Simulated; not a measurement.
## A decomposition energy, worked out: TiC3

Theory: DFT PBE, scalar-relativistic, plane waves, PAW. All cells share a 420 eV cutoff and Γ-centred k meshes spaced about 0.3 Å⁻¹ or finer (0.25 for metals, 2π included). No spin polarisation.

The zero of energy is the elements' standard structures at the same level; no fitted shifts are applied.

All energies are static (0 K, no zero-point motion). Weakly bound directions are ill-defined at this level, which has no dispersion term (TiC3 Pmma). The reference form of C is held partly by dispersion forces, which this level lacks.

A trial structure of TiC3 (reached from: a cell proposed by chemical analogy; relaxed: space group Pmma (No. 51), a = 4.729 Å, b = 4.261 Å, c = 10.550 Å) has a formation energy of -0.053 eV/atom. It holds C–C nets (shortest 1.38 Å). At its composition the lowest mixture among the elements and 4 reference phases computed alike (others may be missing) consists of these:

```
      phase         source  ΔE_f (eV/atom)
  C (solid)        element           0.000
TiC (Fm-3m)  textbook type          -0.831
```

Q: Write the balanced decomposition and find its energy per atom, per formula unit and per mole of formula units.

A: Balancing Ti and C gives TiC3 → 2 C + TiC. The left side holds 4 atoms, and the products take 2/4 (C) and 2/4 (TiC) of them. The mixture therefore lies at 2/4 × (0.000) + 2/4 × (-0.831) = -0.416 eV/atom. The reaction energy is -0.416 − (-0.053) = -0.363 eV/atom. Times 4 atoms that is -1.452 eV per TiC3, and times 96.485 it is -140 kJ per mole of TiC3. Decomposition is downhill, so the trial structure is unstable against this mixture.
